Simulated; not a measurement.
A structure of SnSe relaxed with PBEsol (plane waves to 420 eV, PAW, scalar-relativistic); single points at other levels follow on the same geometry (PAW; PBEsol+SOC at 420 eV on a 14×14×14 k-mesh; spin-orbit coupling only where +SOC is written). Space group Fm-3m (No. 225).

```
SnSe
1.0
    0.00000     2.97531     2.97531
    2.97531     0.00000     2.97531
    2.97531     2.97531     0.00000
Se Sn
1 1
Direct
  0.50000   0.50000   0.50000
  0.00000   0.00000   0.00000
```

| level | gap (eV) | kind | conduction minimum |
|---|---|---|---|
| PBEsol | 0.15 | indirect | k = (0, 0.0714, -0.4286) |
| PBEsol+SOC | … | … | … |

Question: What belongs in the gaps?

Answer: 
- PBEsol+SOC, gap (eV): 0.24
- PBEsol+SOC, kind: direct
- PBEsol+SOC, conduction minimum: k = (0, 0.0714, -0.4286)

The shift from spin-orbit coupling is approximate. No spin polarisation in the result.

It was reached from a disturbed copy of a F-43m (No. 216) cell (zinc blende type), against which it lies -0.33 eV/atom.

The first start was generated by placing the elements on the sites of a structure type. A measured structure of SnSe has the same space group, Fm-3m (No. 225); the sites were not compared with it. Another known form has space group No. 62.
